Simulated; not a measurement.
**TlHg, vacancy hop by nudged elastic band**

Launch command:

```bash
dft run input.yaml --threads 4 --pin off --max-ram 8192MiB --backend cpu --events-out ev --progress --plain --runs-dir out
```

The input file (plane waves):

```yaml
crystal:
  lattice:
    - [7.432206, 0.0, 0.0]
    - [0.0, 7.432206, 0.0]
    - [0.0, 0.0, 7.432206]
  atoms:
    - { symbol: Tl, position: [0.24827872, 0.24972456, 0.25305231] }
    - { symbol: Hg, position: [0.00156311, 0.00072657, -0.00296694] }
    - { symbol: Tl, position: [0.2468587, 0.24725897, 0.74919811] }
    - { symbol: Hg, position: [-0.00158501, -0.00027015, 0.5034994] }
    - { symbol: Tl, position: [0.25564348, 0.74346099, 0.25400071] }
    - { symbol: Hg, position: [0.00416213, 0.49907492, 0.00386461] }
    - { symbol: Tl, position: [0.24522569, 0.7493109, 0.75034061] }
    - { symbol: Tl, position: [0.75193241, 0.24626939, 0.25193322] }
    - { symbol: Hg, position: [0.49685982, 0.0022925, -0.00272636] }
    - { symbol: Tl, position: [0.7461866, 0.2523628, 0.75108029] }
    - { symbol: Hg, position: [0.50181968, 0.00357249, 0.50355125] }
    - { symbol: Tl, position: [0.75526312, 0.75711594, 0.24811153] }
    - { symbol: Hg, position: [0.49830632, 0.49786095, 0.0003223] }
    - { symbol: Tl, position: [0.75019892, 0.7521741, 0.75056632] }
    - { symbol: Hg, position: [0.50382313, 0.49715572, 0.50506628] }
kpoints:
  mp_grid: { grid: [2, 2, 2] }
magnetization:
  spin_polarized: false
scf:
  occupations: { method: fermi_dirac, width: 0.05 }
hamiltonian:
  pseudopotentials: { kind: paw }
  xc: pbe
basis:
  ecutwfc: 420
neb:
  images: 3
  relax_end_points: true
  climbing: true
  f_tol: 0.05
  max_iterations: 40
  order_check: false
  final_atoms:
    - { symbol: Tl, position: [0.24827872, 0.24972456, 0.25305231] }
    - { symbol: Hg, position: [0.00156311, 0.00072657, -0.00296694] }
    - { symbol: Tl, position: [0.2468587, 0.24725897, 0.74919811] }
    - { symbol: Hg, position: [0.0018851, -0.49879691, 0.50000464] }
    - { symbol: Tl, position: [0.25564348, 0.74346099, 0.25400071] }
    - { symbol: Hg, position: [0.00416213, 0.49907492, 0.00386461] }
    - { symbol: Tl, position: [0.24522569, 0.7493109, 0.75034061] }
    - { symbol: Tl, position: [0.75193241, 0.24626939, 0.25193322] }
    - { symbol: Hg, position: [0.49685982, 0.0022925, -0.00272636] }
    - { symbol: Tl, position: [0.7461866, 0.2523628, 0.75108029] }
    - { symbol: Hg, position: [0.50181968, 0.00357249, 0.50355125] }
    - { symbol: Tl, position: [0.75526312, 0.75711594, 0.24811153] }
    - { symbol: Hg, position: [0.49830632, 0.49786095, 0.0003223] }
    - { symbol: Tl, position: [0.75019892, 0.7521741, 0.75056632] }
    - { symbol: Hg, position: [0.50382313, 0.49715572, 0.50506628] }
```

Origin of the cell: a database entry, scaled a little.

The cell is 2×2×2 cells of TlHg with one Hg taken out; atom 4 (Hg) hops into the empty site, 3.71 Å away before the end points are relaxed. All atoms were shaken by about 0.02 Å first.

Output (shortened):

```
SCF iter   1: F=—  HF=-188247.062705 eV  Δρ=2.21e-3  dr2=3.73e-2  defer=33
SCF iter   2: F=—  HF=-188247.063113 eV  Δρ=1.07e-3  dr2=1.04e-2  defer=82
SCF iter   3: F=—  HF=-188247.063008 eV  Δρ=8.37e-4  dr2=3.37e-3  defer=82
[… 2 lines left out …]
SCF iter   6: F=—  HF=-188247.062067 eV  Δρ=2.68e-5  dr2=3.50e-6  defer=82
SCF iter   7: F=—  HF=-188247.060977 eV  Δρ=1.14e-5  dr2=6.51e-7  defer=82
SCF iter   8: F=-188247.060977 eV  HF=-188247.060977 eV  Δρ=2.42e-6  dr2=3.03e-8
NEB iter   1: max|band force component| = 2.252e0 eV/Å  barrier→ = 2.4339 eV  barrier← = 2.4343 eV  Δτ_max = 0.2000 Å  (44 SCF iters)
NEB iter   2: max|band force component| = 5.803e-1 eV/Å  barrier→ = 0.8344 eV  barrier← = 0.8348 eV  Δτ_max = 0.1353 Å  (24 SCF iters)
NEB iter   3: max|band force component| = 3.432e-1 eV/Å  barrier→ = 0.5320 eV  barrier← = 0.5324 eV  CI = image 2  Δτ_max = 0.1269 Å  (25 SCF iters)
NEB iter   4: max|band force component| = 1.283e-1 eV/Å  barrier→ = 0.4644 eV  barrier← = 0.4648 eV  CI = image 2  Δτ_max = 0.0502 Å  (22 SCF iters)
NEB iter   5: max|band force component| = 2.538e-2 eV/Å  barrier→ = 0.4574 eV  barrier← = 0.4579 eV  CI = image 2  Δτ_max = 0.0156 Å  (21 SCF iters)
NEB iter   6: max|band force component| = 2.432e-2 eV/Å  barrier→ = 0.4557 eV  barrier← = 0.4562 eV  CI = image 2  Δτ_max = 0.0000 Å  (7 SCF iters)
--- NEB band (5 images, 6 band iterations, 143 SCF iterations, 52 more in tests of the images' electronic states and relaxations of end points) ---
  forward barrier  = 0.455736 eV
  backward barrier = 0.456184 eV
  lagrangian_above_aufbau_ev (what the smearing adds, to first order; not taken off the barriers): saddle image -0.044463 eV, end points -0.051455 and -0.052155 eV
  climbing image's point = of an order that was not read
  energies are F+E_penalty+E_count in eV, relative to image 0
  image     s (Å)  Δ vs image 0  max|band force component| (eV/Å)
      0    0.0000      0.000000                                 —
      1    1.0698      0.136076                          2.101e-2
  *   2    2.1405      0.455736                          1.312e-2
      3    3.2131      0.135322                          2.432e-2
      4    4.2847     -0.000448                                 —
```

The converged band:

```json
{"image": "0", "path over all atoms (Å)": "0.00", "ΔF (eV)": "0.000", "Hg x": "0.00", "y": "-0.01", "z (Å)": "3.73"}
{"image": "1", "path over all atoms (Å)": "1.07", "ΔF (eV)": "0.136", "Hg x": "0.00", "y": "-0.79", "z (Å)": "3.73"}
{"image": "2", "path over all atoms (Å)": "2.14", "ΔF (eV)": "0.456", "Hg x": "0.00", "y": "-1.86", "z (Å)": "3.72"}
{"image": "3", "path over all atoms (Å)": "3.21", "ΔF (eV)": "0.135", "Hg x": "0.00", "y": "-2.93", "z (Å)": "3.72"}
{"image": "4", "path over all atoms (Å)": "4.28", "ΔF (eV)": "0.000", "Hg x": "0.00", "y": "-3.71", "z (Å)": "3.72"}
```

Relaxed start, forces in eV/Å:

```xyz
15
Lattice="7.432 0.000 0.000 0.000 7.432 0.000 0.000 0.000 7.432" Properties=species:S:1:pos:R:3:forces:R:3 pbc="T T T" image=0
Tl    1.796    1.918    1.938    0.004    0.002   -0.001
Hg    0.019   -0.002    0.007   -0.002    0.000    0.000
Tl    1.792    1.931    5.507    0.000   -0.002    0.004
Hg   -0.002   -0.007    3.727    0.002    0.000    0.000
Tl    1.805    5.511    1.939    0.000   -0.002   -0.005
Hg    0.006    3.717    0.022   -0.001    0.000    0.000
Tl    1.792    5.500    5.513    0.004    0.002    0.003
Tl    5.636    1.910    1.925   -0.001    0.000   -0.001
Hg    3.694    0.007   -0.006    0.004   -0.002    0.004
Tl    5.648    1.917    5.531   -0.006    0.002   -0.003
Hg    3.720    0.001    3.736   -0.002   -0.001   -0.002
Tl    5.633    5.524    1.916   -0.002   -0.001    0.002
Hg    3.713    3.710    0.009    0.001    0.002   -0.001
Tl    5.636    5.512    5.530    0.001    0.000    0.000
Hg    3.739    3.714    3.724   -0.002    0.000    0.001
```

Highest image (2), forces in eV/Å:

```xyz
15
Lattice="7.432 0.000 0.000 0.000 7.432 0.000 0.000 0.000 7.432" Properties=species:S:1:pos:R:3:forces:R:3 pbc="T T T" image=2
Tl    1.633    1.848    2.095    0.002   -0.006   -0.002
Hg    0.009   -0.023   -0.001    0.000    0.001   -0.004
Tl    1.639    1.879    5.360    0.000    0.010    0.000
Hg    0.003   -1.859    3.724    0.000    0.000    0.000
Tl    2.049    5.568    1.679    0.008   -0.005   -0.008
Hg   -0.002    3.738    0.019   -0.001   -0.002    0.003
Tl    2.047    5.565    5.769    0.009   -0.002    0.008
Tl    5.799    1.852    2.088    0.000    0.001    0.000
Hg    3.711    0.331   -0.002   -0.002   -0.005   -0.003
Tl    5.806    1.851    5.355   -0.002   -0.005    0.002
Hg    3.712   -0.023    3.732   -0.003    0.001    0.001
Tl    5.391    5.598    1.680   -0.009    0.013   -0.009
Hg    3.726    3.384    0.018    0.003    0.005    0.003
Tl    5.390    5.564    5.770   -0.007   -0.007    0.009
Hg    3.728    3.738    3.717    0.002   -0.001   -0.001
```

Relaxed end, forces in eV/Å:

```xyz
15
Lattice="7.432 0.000 0.000 0.000 7.432 0.000 0.000 0.000 7.432" Properties=species:S:1:pos:R:3:forces:R:3 pbc="T T T" image=4
Tl    1.793    1.789    1.937   -0.003   -0.002    0.001
Hg    0.003    0.000    0.008    0.001    0.000    0.000
Tl    1.805    1.800    5.524    0.003    0.002    0.002
Hg    0.005   -3.712    3.724    0.000    0.000    0.000
Tl    1.805    5.633    1.922    0.002   -0.004   -0.003
Hg    0.007    3.715    0.007    0.000    0.000    0.001
Tl    1.796    5.644    5.514   -0.003    0.001   -0.002
Tl    5.636    1.804    1.921   -0.002    0.001   -0.002
Hg    3.721    0.003    0.008    0.000    0.000    0.000
Tl    5.649    1.789    5.511    0.000   -0.001   -0.001
Hg    3.724   -0.001    3.723    0.000    0.001    0.001
Tl    5.642    5.639    1.931    0.004    0.004    0.002
Hg    3.716    3.711    0.008    0.000    0.000   -0.001
Tl    5.633    5.628    5.529   -0.003   -0.002    0.001
Hg    3.719    3.716    3.724    0.001    0.000    0.001
```

Barrier of this path: 0.46 eV forwards, 0.46 eV backwards, after 6 band iterations.

Caveats: no spin-orbit coupling, though heavy elements are present; the k mesh is coarse if the cell is a metal; a small cell with a neutral vacancy and no spin, whose shape can make like sites unlike; the cell is held at a rescaled volume, and strain moves barriers; the hop was drawn among near neighbours and need not be the easiest path; few images and a loose tolerance, and neither the top nor the ends were tested for their order.

The run took 6.6 min on 4 threads of Arm Neoverse N1, with other jobs on the host, peak memory 2.3 GiB, from the program's own first density.
